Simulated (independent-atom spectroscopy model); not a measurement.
Angle-resolved photoemission from 2.7 nm PbS on Si

Simulated: angle-resolved photoelectron peak ratio of a uniform film on a substrate, with effective attenuation lengths from TPP-2M inelastic mean free paths (nominal band gaps) corrected for elastic scattering by the single-scattering albedo, Dirac-Hartree-Slater cross sections, magic-angle geometry in the dipole approximation. Angles are from the surface normal. Film PbS (6.71 g/cm³) on Si (2.33 g/cm³), photon energy 1486.7 eV, peaks Pb 4d5/2 (film) and Si 2s (substrate).

Attenuation lengths: 1.93 nm for the film peak in the film, 2.30 nm for the substrate peak in the film and 2.75 nm in the substrate.

The ratio is R = R∞·[1 − exp(−d/(L_f cos θ))]/exp(−d/(L_s cos θ)), with L_f and L_s the first two lengths and R∞ = 3.239 the ratio of the bulk signals, which holds the third.

```
emission angle (°)  film/substrate ratio
                 0                  7.91
                10                  8.12
                20                  8.77
                30                  10.1
                40                  12.6
                45                  14.7
                50                  17.9
                55                  23.0
```
